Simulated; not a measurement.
Total density of states per atom from the unnamed program at the PBEsol level (PAW), in 0.25 eV bins, energy from the Fermi level:

(E (eV), states/eV/atom): (-7.85, 0.08); (-7.60, 0.10); (-7.35, 0.12); (-7.10, 0.15); (-6.85, 0.19); (-6.60, 0.34); (-6.35, 0.64); (-6.10, 0.95); (-5.85, 2.05); (-5.60, 1.95); (-5.35, 1.86); (-5.10, 1.74); (-4.85, 1.85); (-4.60, 1.84); (-4.35, 1.87); (-4.10, 1.70); (-3.85, 2.36); (-3.60, 2.58); (-3.35, 1.68); (-3.10, 1.76); (-2.85, 1.56); (-2.60, 1.37); (-2.35, 1.07); (-2.10, 1.05); (-1.85, 1.30); (-1.60, 1.68); (-1.35, 1.29); (-1.10, 1.19); (-0.85, 1.28); (-0.60, 1.85); (-0.35, 1.66); (-0.10, 0.81); (0.15, 0.46); (0.40, 0.39); (0.65, 0.33); (0.90, 0.30); (1.15, 0.29); (1.40, 0.25); (1.65, 0.23); (1.90, 0.23); (2.15, 0.22); (2.40, 0.22); (2.65, 0.24); (2.90, 0.29); (3.15, 0.28); (3.40, 0.27); (3.65, 0.25); (3.90, 0.24); (4.15, 0.22); (4.40, 0.21); (4.65, 0.20)

Task: Which compound is it?
A. AlAg, rock salt
B. Pt, R-3m (Pt on 6c, Pt on 6c, Pt on 6c)
C. AgPt, L1₀ or tetragonal B2
D. AgF2, Pbca (Ag on 4a, F on 8c)

Result: C, AgPt, L1₀ or tetragonal B2. Within 0.5 eV of the Fermi level: Pt 5d 72 %, Ag 4d 13 %, Ag 5s 6 %, Pt 6s 6 %. Projections are on Löwdin-orthogonalised atomic valence shells; empty p or d shells of many metals are not among them.

Space group P4/mmm (L1₀ or tetragonal B2). The start of the workflow was typed in or built on a structure type; neither database checked (COD, Materials Project) lists it. Its standing as an ambient phase is unchecked. The cell was relaxed with PBEsol under the symmetry of its start; whether a distortion lowers the energy is not shown. No spin polarisation was allowed. Spin–orbit coupling is left out wherever it is not named.

Potentials: the earlier of the program's two PAW sets. The files were generated under PBE; for other functionals the program regenerates the frozen cores, and for LDA and PBEsol the local potential too.
